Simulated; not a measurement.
All numbers below come from DFT PBE, scalar-relativistic, plane waves, PAW. All cells share a 420 eV cutoff and Γ-centred k meshes spaced about 0.3 Å⁻¹ or finer (0.25 for metals, 2π included). No spin polarisation.

Formation energies are uncorrected and refer to the elements' standard structures at the same level.

Temperature and zero-point effects are left out. For metals, differences of a few meV/atom aren't resolved. These runs have no spin–orbit coupling, which can matter for W.

The competitors are the elements and 5 reference phases of this chemical system (from databases or known types: Si2W, Si2W3, Si3W5, SiW, SiW3), relaxed at the same level; other known phases may be missing.

Q: Find a crystal containing Si and W that lies within 0.1 eV/atom of the hull of database phases or under it, and is metallic.

A: SiW2, space group P4/nmm (No. 129), at -0.162 eV/atom against the elements, with no gap on its mesh. Si is surrounded by 5 W at 2.60–2.68 Å, 4 Si at 2.67 Å, 1 W at 2.89 Å and 4 Si at 3.20 Å; around W on its first site lie 8 W at 2.74–2.78 Å, 1 Si at 2.89 Å and 5 W at 3.17–3.20 Å; W on its second site is surrounded by 5 Si at 2.60–2.68 Å, 4 W at 2.78 Å and 5 W at 3.17–3.20 Å.

```
CELL_PARAMETERS angstrom
3.20091 0.00000 0.00000
0.00000 3.20091 0.00000
0.00000 0.00000 8.73367
ATOMIC_POSITIONS crystal
Si 0.00000 0.50000 0.91946
Si 0.50000 0.00000 0.08054
W 0.00000 0.50000 0.58846
W 0.50000 0.00000 0.41154
W 0.50000 0.00000 0.77399
W 0.00000 0.50000 0.22601
```

The lowest competing mixture:

| phase | space group | source | share of atoms | ΔE_f (eV/atom) |
| --- | --- | --- | --- | --- |
| W | - | element | 0.5000 | 0.000 |
| Si2W | I4/mmm (No. 139) | Materials Project | 0.5000 | -0.339 |

The candidate matches no cell in the subsets of the Crystallography Open Database and the Materials Project at hand. Other answers may fit too; this one was computed.
